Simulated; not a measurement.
**Computed properties of CoMo**

CoMo:
```
CoMo
1.0
    0.00000     2.41005     2.41005
    2.41005     0.00000     2.41005
    2.41005     2.41005     0.00000
Co Mo
1 1
Direct
  0.00000   0.00000   0.00000
  0.50000   0.50000   0.50000
```
The run is spin-polarised; directions of the spins, atom by atom: 0 0.

Space group Fm-3m (No. 225), rock salt; conventional cell a = 4.820 Å, b = 4.820 Å, c = 4.820 Å, α = 90.00°, β = 90.00°, γ = 90.00°.

Method: r²SCAN (plane waves, PAW). Structure relaxed to zero pressure with the same functional. Other levels are named where they apply.

**Cell and energy**

Volume per atom: 14.00 Å³
Density: 9.19 g/cm³
Formation energy from the elements (no fitted shifts): 0.95 eV/atom

**Electronic structure**

* **Electronic character**: metallic (no gap)
* **Density of states at the Fermi level**: 1.2 states/eV per atom (mean over ±0.08 eV)

**Magnetism**

- Magnetic order = ferromagnetic
- Net moment = 0.17 μB per atom

**Mechanics**

* **Bulk modulus (Birch–Murnaghan fit)**: 225 GPa
* **Pressure derivative B′**: 4.5
* **Elastic constants (relaxed ions, GPa)**: C11 = 311, C12 = 185, C44 = -19.4
* **Mechanical stability**: unstable (C has a negative eigenvalue)

**Charges**

Bader charges: Co -0.66, Mo +0.66 e

The start of the workflow was typed in or built on a structure type; neither database checked (COD, Materials Project) lists it. Its standing as an ambient phase is unchecked. The r²SCAN relaxation kept the symmetry of its start. Magnetic state: ferromagnetic, the only order run, not a proven ground state. Its formation energy is positive at this level, so the cell may be metastable or incomplete. Other orbital occupations within this spin state were not tried. For itinerant 3d metals, meta-GGAs of the SCAN family and hybrids are commonly reported to give too large moments. As this level gives no gap, shear constants depend on the k-mesh and smearing (Fermi–Dirac, 0.1 eV here). The references are the lowest solids computed at this level, not always the standard phases. Scalar-relativistic: spin–orbit coupling is off unless named, which matters more the heavier the elements.

Potentials: the earlier of the program's two PAW sets.
